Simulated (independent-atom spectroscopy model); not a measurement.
# X-ray reflectivity of In₂O₃ / Al₂O₃

Calculated: specular X-ray reflectivity by Parratt recursion with Névot-Croce roughness and Henke factors; no beam divergence or background; θ is the grazing angle of incidence, not 2θ. Photon energy 6930.3 eV; layers from the top.

| layer | density (g/cm³) | thickness (nm) | roughness of its top (nm) |
| --- | --- | --- | --- |
| In₂O₃ | 6.54 | 4.48 | 0.54 |
| Al₂O₃ | 3.95 | substrate | 0.99 |

```
θ (°)  log₁₀ R
  0.1    -0.02
 0.15    -0.04
  0.2    -0.05
 0.25    -0.07
  0.3    -0.11
 0.35    -0.47
  0.4    -0.78
 0.45    -1.00
  0.5    -1.18
 0.55    -1.35
  0.6    -1.52
 0.65    -1.68
  0.7    -1.85
 0.75    -2.01
  0.8    -2.18
 0.85    -2.35
  0.9    -2.53
 0.95    -2.70
    1    -2.87
 1.05    -3.04
  1.1    -3.20
 1.15    -3.33
  1.2    -3.45
 1.25    -3.55
  1.3    -3.62
 1.35    -3.69
  1.4    -3.75
 1.45    -3.80
  1.5    -3.86
 1.55    -3.93
  1.6    -4.00
 1.65    -4.07
  1.7    -4.15
 1.75    -4.23
  1.8    -4.32
 1.85    -4.41
  1.9    -4.50
 1.95    -4.59
    2    -4.69
 2.05    -4.78
```

The reflectivity stays below one half from 0.35° on. Away from its ends the grid shows no minima deeper than 0.02 in log₁₀ R, and log₁₀ R is -4.8 at 2.05°.
